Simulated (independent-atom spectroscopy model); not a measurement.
**Li₄V₅Cr₃O₁₆: ion backscattering**

Material: Li₄V₅Cr₃O₁₆, density 3.988 g/cm³ (from a DFT-relaxed cell). Calculated for a thin film: kinematic factor at the mean atomic weight, Rutherford cross section in the laboratory frame with L'Ecuyer screening, area = atoms × cross section. Energy loss, isotope splitting and nuclear resonances are left out, resolution is ideal, and atoms about as light as the ion give no peak.

Conditions: 2 MeV ⁴He ions, scattering angle 120°.

| energy (keV) | assignment | relative intensity | kinematic factor | cross section (b/sr) |
| --- | --- | --- | --- | --- |
| 269 | Li | 0.85 | 0.1344 | 0.0128 |
| 927 | O | 36.3 | 0.4635 | 0.137 |
| 1579 | V | 100.0 | 0.7896 | 1.21 |
| 1587 | Cr | 65.3 | 0.7934 | 1.31 |

Q: How do the shares of the listed intensity compare with the atomic fractions?

A: V: 49.4 % of the intensity, 17.9 % of the atoms; Cr: 32.3 % of the intensity, 10.7 % of the atoms; O: 17.9 % of the intensity, 57.1 % of the atoms; Li: 0.4 % of the intensity, 14.3 % of the atoms. The Rutherford cross section grows roughly as Z².
